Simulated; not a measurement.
# Polymorphs and borrowed structures of CaHCl

CaHCl was placed in 3 structures, taken from a database of computed structures, borrowed from other compounds or built from prototypes, and relaxed with PBEsol and then r2SCAN+rVV10, symmetry kept. Energies are static, from a final single point; gaps are the least over its mesh and special points. Computed values for non-magnetic cells; some structures come from databases, others from prototypes and may be hypothetical.

```csv
start,ends in,volume (Å³/atom),"energy, r2SCAN+rVV10 (meV/atom)","gap, r2SCAN+rVV10 (eV)",shaken (PBEsol)
AlClO type (No. 59),Pmmn,20.02,183,3.86,falls 94 meV
database cell P4/nmm (6 atoms),P4/nmm,16.37,0,4.19,returns (6 atoms)
NaSnP type (No. 186),P6_3mc,19.42,118,4.02,returns (6 atoms)
```
Energies count from the lowest cell; the last column tells what a randomly displaced small cell does when relaxed without symmetry, which tests only the distortions that fit it.

Of the symmetric cells the lowest is the one started from database cell P4/nmm (6 atoms), which ends in P4/nmm (No. 129), 118 meV an atom below the next (NaSnP type (No. 186)). Other structures, not tried here, could lie lower.

The falls are PBEsol's, in meV an atom on the shaken cell's own mesh; a cell that falls isn't a minimum, and its place in the table may change once it distorts.

The cells in order of energy (the first three):
- database cell P4/nmm (6 atoms): P4/nmm, 16.37 Å³ an atom. Ca is surrounded by 4 H at 2.31 Å and 5 Cl at 2.89–3.11 Å; H is surrounded by 4 Ca at 2.31 Å and 4 Cl at 3.04 Å; Cl is surrounded by 5 Ca at 2.89–3.11 Å and 4 H at 3.04 Å.
- NaSnP type (No. 186): P6_3mc, 19.42 Å³ an atom. Around Ca lie 3 H at 2.27 Å and 4 Cl at 2.81 Å; around H lie 3 Ca at 2.27 Å; around Cl lie 4 Ca at 2.81 Å.
- AlClO type (No. 59): Pmmn, 20.02 Å³ an atom. Ca has 2 H at 2.22 Å and 4 Cl at 2.74–2.91 Å; H has 2 Ca at 2.22 Å; Cl has 4 Ca at 2.74–2.91 Å.

The lowest symmetric cell:
```yaml
crystal:
  lattice:
    - [3.79920, 0.00000, 0.00000]
    - [0.00000, 3.79920, 0.00000]
    - [0.00000, 0.00000, 6.80633]
  atoms:
    - { symbol: Ca, position: [0.00000, 0.50000, 0.80642] }
    - { symbol: Ca, position: [0.50000, 0.00000, 0.19358] }
    - { symbol: H, position: [0.50000, 0.50000, 0.00000] }
    - { symbol: H, position: [0.00000, 0.00000, 0.00000] }
    - { symbol: Cl, position: [0.50000, 0.00000, 0.65086] }
    - { symbol: Cl, position: [0.00000, 0.50000, 0.34914] }
```

Wall time of the runs with 6 atoms in the input: r2SCAN+rVV10 single point (3 runs), 11 to 34 s each; PBEsol relaxation (6 runs), 9 s to 1.8 min each; r2SCAN+rVV10 relaxation (3 runs), 38 s to 1.8 min each. They ran on 2 threads of AMD EPYC 7R43 (Zen 3) or Arm Neoverse V1. Launch command: `dft run input.yaml --threads 2 --pin off --max-ram 2211MiB --backend cpu --events-out ev --progress --plain --runs-dir out`. This isn't a like-for-like benchmark. The hosts were shared with other jobs. The program was a development build.
